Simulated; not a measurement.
Bi₂TeSe₂:
```cif
data_Bi6Se6Te3
_chemical_formula_sum 'Bi6 Te3 Se6'
_space_group_name_H-M_alt 'R-3m :H'
_space_group_IT_number 166
_space_group_name_Hall '-R 3 2"'
_cell_length_a 4.19569
_cell_length_b 4.19569
_cell_length_c 28.40172
_cell_angle_alpha 90.000
_cell_angle_beta 90.000
_cell_angle_gamma 120.000
loop_
_atom_site_label
_atom_site_type_symbol
_atom_site_symmetry_multiplicity
_atom_site_Wyckoff_symbol
_atom_site_fract_x
_atom_site_fract_y
_atom_site_fract_z
_atom_site_occupancy
Bi1 Bi 6 c 0.00000 0.00000 0.40671 1
Te1 Te 3 a 0.00000 0.00000 0.00000 1
Se1 Se 6 c 0.00000 0.00000 0.20678 1
```
(The calculation used a cell of 5 atoms; values per cell refer to that cell.)

Relaxed at zero pressure with DFT-LDA with PAW potentials.

Task: The volume is lowered by 6 % and shape and atoms relax at that volume. What pressure results, and how do the axes share the change?

Result: 3.5 GPa; a -1.8 %, b -1.8 %, c -2.6 %; the energy rises by 17 meV/atom.

Task: The gap sampled on the k-mesh is 0.41 eV before. And after?

Result: 0.39 eV.

Task: Give the new structure.

Result: 
Space group R-3m, hexagonal axes (No. 166); a = b = 4.121 Å, c = 27.671 Å, α = β = 90.00°, γ = 120.00°

```csv
atom,site,symmetry,x,y,z
Bi,6c,3m,0.0000,0.0000,0.4077
Te,3a,-3m,0.0000,0.0000,0.0000
Se,6c,3m,0.0000,0.0000,0.2038
```

The phase is kept; no other phase was compared at this pressure.

The first step of the workflow began from a Materials Project structure, measured or hypothetical; the Crystallography Open Database files this formula in space group No. 166, but the cells were not matched. Whether it is the stable phase at ambient conditions was not checked. The cell was relaxed with LDA under the symmetry of its start; its stability against distortions is not shown here. A crystal of weakly bound layers computed without a dispersion correction: the cell and the soft elastic constants depend strongly on that. Spin–orbit coupling is left out wherever it is not named.

Potentials: the later of the program's two PAW sets.
